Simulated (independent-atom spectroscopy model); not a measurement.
## X-ray reflectivity of WS₂ / GaAs

Model calculation of the specular X-ray reflectivity by Parratt recursion with Névot-Croce roughness and Henke factors; no beam divergence or background; θ is the grazing angle of incidence, not 2θ. Photon energy 10000 eV; layers from the top.

```
layer  density (g/cm³)  thickness (nm)  roughness of its top (nm)
  WS₂             7.16            1.72                       0.28
 GaAs             5.32       substrate                       0.57
```

```
θ (°)  log₁₀ R
  0.1    -0.01
 0.15    -0.02
  0.2    -0.04
 0.25    -0.39
  0.3    -1.11
 0.35    -1.49
  0.4    -1.76
 0.45    -1.98
  0.5    -2.17
 0.55    -2.33
  0.6    -2.48
 0.65    -2.61
  0.7    -2.74
 0.75    -2.86
  0.8    -2.97
 0.85    -3.08
  0.9    -3.18
 0.95    -3.29
    1    -3.39
 1.05    -3.49
  1.1    -3.59
 1.15    -3.68
  1.2    -3.78
 1.25    -3.88
  1.3    -3.97
 1.35    -4.06
  1.4    -4.16
 1.45    -4.25
  1.5    -4.34
 1.55    -4.42
  1.6    -4.51
 1.65    -4.59
  1.7    -4.67
 1.75    -4.75
  1.8    -4.82
 1.85    -4.90
  1.9    -4.97
 1.95    -5.03
    2    -5.10
 2.05    -5.16
```

The reflectivity stays below one half from 0.25° on. Away from its ends the grid shows no minima deeper than 0.02 in log₁₀ R, and log₁₀ R is -5.2 at 2.05°.
